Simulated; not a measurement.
A run. Input:

Input:
```yaml
crystal:
  lattice:
    - [3.1264060919, 0.0, 0.0]
    - [-1.563203046, 2.7075470982, 0.0]
    - [0.0, 0.0, 14.0216768405]
  atoms:
    - { symbol: In, position: [0.3333333333, 0.6666666667, 0.75] }
    - { symbol: In, position: [0.6666666667, 0.3333333333, 0.25] }
    - { symbol: Mo, position: [0.3333333333, 0.6666666667, 0.0798782524] }
    - { symbol: Mo, position: [0.6666666667, 0.3333333333, 0.5798782524] }
    - { symbol: Mo, position: [0.6666666667, 0.3333333333, 0.9201217476] }
    - { symbol: Mo, position: [0.3333333333, 0.6666666667, 0.4201217476] }
    - { symbol: C, position: [0.0, 0.0, 0.0] }
    - { symbol: C, position: [0.0, 0.0, 0.5] }
kpoints:
  mp_grid: { grid: [15, 15, 3] }
  band_path:
    path:
      - [[0.0, 0.0, 0.0], [0.5, 0.0, 0.0], [0.3333333333, 0.3333333333, 0.0], [0.0, 0.0, 0.0], [0.0, 0.0, 0.5], [0.5, 0.0, 0.5], [0.3333333333, 0.3333333333, 0.5], [0.0, 0.0, 0.5]]  # Γ-M-K-Γ-A-L-H-A
      - [[0.5, 0.0, 0.5], [0.5, 0.0, 0.0]]  # L-M
      - [[0.3333333333, 0.3333333333, 0.5], [0.3333333333, 0.3333333333, 0.0]]  # H-K
    npoints: 12
basis: { xc_grid: 2 }
hamiltonian:
  xc: pbe
  pseudopotentials: { paw: { folder: ./paw }, kind: paw }
scf:
  n_extra_bands: 16
  convergence: { dr2_threshold: 0.0000000001 }
  occupations: { method: gaussian, width: 0.05 }
checkpoint: { write: metal.run }
output:
  forces: true
  stress: true
  eigenvalues: true
  cutoff_correction: 700 eV
  dos:
    e_range: [-15.0, 12.0]
    de: 0.05
    nscf_kmesh: { grid: [23, 23, 5] }
    projected: { site_lists: { cell: [C, In, Mo] } }
```

Output (shortened):

```
Pseudopotential: In, paw, valence charge 13
Pseudopotential: Mo, paw, valence charge 14
Pseudopotential: C, paw, valence charge 4
Functional definition: PBE
Crystal: 8 atoms, lattice volume = 118.692 Å³
Basis set: ecut = 420 eV, 2327 PW (Γ), exchange–correlation on 48×48×192 points (8 copies of the dense FFT grid, shifted against one another)
Bands: 61, of which v1, the nominal top of the filled ones, is band 45 counted from 1 (44 counted from 0)
Symmetry: 24 space group operations
Space group: P63/mmc (ITA 194), of the structure as read, at distance tolerance 4.9e-5 Å
k-points: 54 of 675
SCF iter   1: F=—  HF=-31531.661509 eV  |F-HF|=—  |Δ(HF+E_count)|=         —  Δρ=1.40e-1  dr2=4.60e1  ethr=3.10e-3  ⟨swp⟩=5.9  Hψ=11847  notcnv=0  defer=32
preconditioner: auto → Kerker (q_TF=auto, 2.605 Å⁻¹)
SCF iter   2: F=—  HF=-31524.814285 eV  |F-HF|=—  |Δ(HF+E_count)|=    6.85e0  Δρ=7.54e-2  dr2=1.46e1  ethr=3.10e-3  ⟨swp⟩=2.3  Hψ=6245  notcnv=0  defer=490
SCF iter   3: F=—  HF=-31521.994108 eV  |F-HF|=—  |Δ(HF+E_count)|=    2.82e0  Δρ=1.16e-2  dr2=3.44e-1  ethr=3.10e-3  ⟨swp⟩=3.2  Hψ=6108  notcnv=0  defer=486
SCF iter   4: F=—  HF=-31521.948616 eV  |F-HF|=—  |Δ(HF+E_count)|=   4.55e-2  Δρ=2.72e-3  dr2=4.49e-2  ethr=3.83e-4  ⟨swp⟩=2.6  Hψ=4951  notcnv=0  defer=485
SCF iter   5: F=—  HF=-31521.942326 eV  |F-HF|=—  |Δ(HF+E_count)|=   6.29e-3  Δρ=1.05e-3  dr2=4.17e-3  ethr=4.99e-5  ⟨swp⟩=2.3  Hψ=3793  notcnv=0  defer=485
SCF iter   6: F=—  HF=-31521.941463 eV  |F-HF|=—  |Δ(HF+E_count)|=   8.63e-4  Δρ=3.93e-4  dr2=2.28e-4  ethr=4.63e-6  ⟨swp⟩=1.9  Hψ=4193  notcnv=0  defer=485
SCF iter   7: F=—  HF=-31521.941412 eV  |F-HF|=—  |Δ(HF+E_count)|=   5.09e-5  Δρ=6.84e-5  dr2=5.78e-6  ethr=2.53e-7  ⟨swp⟩=2.5  Hψ=4468  notcnv=0  defer=485
SCF iter   8: F=—  HF=-31521.941412 eV  |F-HF|=—  |Δ(HF+E_count)|=   5.30e-7  Δρ=1.68e-5  dr2=3.44e-7  ethr=6.43e-9  ⟨swp⟩=2.0  Hψ=4371  notcnv=0  defer=485
SCF iter  11: F=-31521.941412 eV  HF=-31521.941412 eV  |F-HF|=3.64e-12  |Δ(HF+E_count)|=  6.55e-11  Δρ=1.76e-7  dr2=2.86e-11  ethr=1.00e-12  ⟨swp⟩=10.9  Hψ=15194  notcnv=0
SCF 1 converged in 11 iterations: F = -31521.941412 eV  dr2 = 2.86e-11
NSCF: frozen V_eff on 111 k-points
NSCF: frozen V_eff on 168 k-points
SCF converged after 11 iterations
Free energy (F): -31521.941412 eV
Harris-Foulkes:  -31521.941412 eV  (|F-HF|=3.64e-12)
Internal energy: -31521.935272 eV  (E = F + TS)
E sigma→0 (E₀):  -31521.938342 eV
Entropy (-TS):   -0.006139 eV (-0.767 meV/atom)
Estimated correction to a cutoff of 700 eV: -0.008824 eV
Fermi energy:    17.327843 eV
--- Per-component energies (eV) ---
  E_band       = -250.343042
  E_kinetic    = 2299.927627
  E_local      = -5649.072297  (includes V_loc(G=0)·N_el)
  E_nonlocal   = 1295.473114
  E_hartree    = 2093.258880
  E_xc         = -1086.261184
  E_vxc        = -1175.798848  (∫ρ·V_xc dr)
  E_paw        = -21465.336105  (= ΣΔE_a)
  E_vpaw       = -1207.390823  (= ΣTr[D̂ρ^β])
  E_aug_tail   = 0.000529  (compensation charges beyond the density's cutoff)
  E_ewald      = -9009.925836
  E_smearing   = -0.006139  (= −TS)
  E_closure    =  0.000000  (closes the sum)
  Σ components = -31521.941412   (vs F -31521.941412, Δ=0.00e0)
  [band-id]    e_kinetic+e_local+e_nonlocal+2·e_hartree+e_vxc+e_vpaw+e_augmentation_tail = -250.342938   (vs E_band -250.343042, Δ=1.03e-4)
--- Forces (eV/Å), atoms counted from 1 ---
  atom   1  In     0.00000000     0.00000000     0.00000000
  atom   2  In     0.00000000     0.00000000     0.00000000
  atom   3  Mo     0.00000000     0.00000000     0.00009283
  atom   4  Mo     0.00000000     0.00000000     0.00009283
  atom   5  Mo     0.00000000     0.00000000    -0.00009283
  atom   6  Mo     0.00000000     0.00000000    -0.00009283
  atom   7  C      0.00000000     0.00000000     0.00000000
  atom   8  C      0.00000000     0.00000000     0.00000000
  max |Σ_I F_I| component: 5.55e-17 eV/Å
--- Stress (GPa, compression-positive) ---
       -0.001247       0.000000       0.000000
        0.000000      -0.001247       0.000000
        0.000000       0.000000       0.001041
  P = ⅓ Tr σ = -0.0005 GPa (-0.005 kbar)
--- Band table (eV; the first three rows and the last of 54) ---
  k-point 0: bands = ["-44.1128", "-44.1127", "-44.0122", "-44.0121", "-18.5026", "-18.5002", "-18.0229", "-18.0229", "-18.0229", "-18.0229", "-17.9309", "-17.9309", "-17.9309", "-17.9309", "-17.9174", "-17.9147", "2.5275", "2.5323", "2.5593", "2.5593", …
  k-point 1: bands = ["-44.1127", "-44.1127", "-44.0122", "-44.0121", "-18.5020", "-18.5008", "-18.0229", "-18.0229", "-18.0229", "-18.0229", "-17.9309", "-17.9309", "-17.9309", "-17.9309", "-17.9167", "-17.9154", "2.5287", "2.5311", "2.5593", "2.5593", …
  k-point 2: bands = ["-44.1097", "-44.1097", "-44.0111", "-44.0110", "-18.4978", "-18.4955", "-18.0514", "-18.0512", "-18.0308", "-18.0308", "-17.9462", "-17.9461", "-17.9321", "-17.9321", "-17.9115", "-17.9092", "2.5370", "2.5396", "2.5593", "2.5613", …
  k-point 53: bands = ["-44.0089", "-44.0089", "-44.0089", "-44.0089", "-18.4326", "-18.4325", "-18.4030", "-18.4030", "-18.4026", "-18.4026", "-18.1750", "-18.1749", "-17.9926", "-17.9926", "-17.9924", "-17.9924", "2.6776", "2.6793", "2.6857", "2.6857", …
```

Cost: very roughly 2.7 core-minutes on shared cores.

Space group P6_3/mmc. The start of the workflow was typed in or built on a structure type; neither database checked (COD, Materials Project) lists it. Whether it is the stable phase at ambient conditions was not checked. The PBE relaxation kept the symmetry of its start; its stability against distortions is not shown here. The run is not spin-polarised. Scalar-relativistic: spin–orbit coupling is off unless named, which matters more the heavier the elements.

Potentials: the earlier of the program's two PAW sets.

The program is a plane-wave DFT code.
